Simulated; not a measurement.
YTiSi:
```yaml
crystal:
  lattice:
    - [4.01698, 0.00000, 0.00000]
    - [0.00000, 4.01698, 0.00000]
    - [0.00000, 0.00000, 7.69764]
  atoms:
    - { symbol: Y, position: [0.00000, 0.50000, 0.34939] }
    - { symbol: Y, position: [0.50000, 0.00000, 0.65061] }
    - { symbol: Ti, position: [0.00000, 0.00000, 0.00000] }
    - { symbol: Ti, position: [0.50000, 0.50000, 0.00000] }
    - { symbol: Si, position: [0.00000, 0.50000, 0.76621] }
    - { symbol: Si, position: [0.50000, 0.00000, 0.23379] }
```

Relaxed with r²SCAN. The run started spin-polarised and ended ferromagnetic. Special points in fractions of this cell's reciprocal vectors: Γ (0.000, 0.000, 0.000); X (0.000, 0.500, 0.000); M (0.500, 0.500, 0.000); Z (0.000, 0.000, 0.500); R (0.000, 0.500, 0.500); A (0.500, 0.500, 0.500).

List the band energies nearest the Fermi level at these points for r²SCAN (plane waves, PAW).

In eV from the Fermi level; about four levels below and three above (degenerate sets whole), none deeper than 8.9 eV; points with the same levels are listed once.

| k | below | above |
|---|---|---|
| Γ ↑ | -0.99 -0.69 -0.22 -0.22 | 0.86 1.68 1.68 |
| X ↑ | -0.59 -0.59 -0.18 -0.18 | 0.00 0.00 1.43 1.43 |
| M ↑ | -0.87 -0.87 -0.34 -0.34 | 1.76 1.76 2.39 2.39 |
| Z ↑ | -0.42 -0.42 -0.36 -0.18 | 2.09 2.09 2.13 2.13 |
| R ↑ | -0.94 -0.94 -0.03 -0.03 | 0.90 0.90 1.05 1.05 |
| A ↑ | -0.83 -0.83 -0.42 -0.42 | 1.79 1.79 2.39 2.39 |
| Γ ↓ | -0.90 -0.55 -0.06 -0.06 | 0.34 0.47 1.15 |
| X ↓ | -1.35 -1.35 -0.21 -0.21 | 0.65 0.65 1.23 1.23 |
| M ↓ | -2.01 -2.01 -0.58 -0.58 | 0.47 0.47 1.12 1.12 |
| Z ↓ | -0.42 -0.27 -0.27 -0.05 | 0.19 0.36 0.76 |
| R ↓ | -1.30 -1.30 -0.25 -0.25 | 1.01 1.01 1.40 1.40 |
| A ↓ | -1.88 -1.88 -0.65 -0.65 | 0.80 0.80 0.82 0.82 |

Space group P4/nmm. The workflow started from a Materials Project entry (that database holds measured and hypothetical structures alike); the Crystallography Open Database copy checked does not list it. Whether it is the stable phase at ambient conditions was not checked. The r²SCAN relaxation kept the symmetry of its start; whether a distortion lowers the energy is not shown. Magnetic state: ferromagnetic, chosen from 2 collinear starts compared on coarse meshes (ties went to the first, and starts can fall back to one state), not a proven ground state. Other orbital occupations within this spin state were not tried. Spin–orbit coupling is left out wherever it is not named.

Potentials: the earlier of the program's two PAW sets. The files were generated under PBE; for other functionals the program regenerates the frozen cores, and for LDA and PBEsol the local potential too.
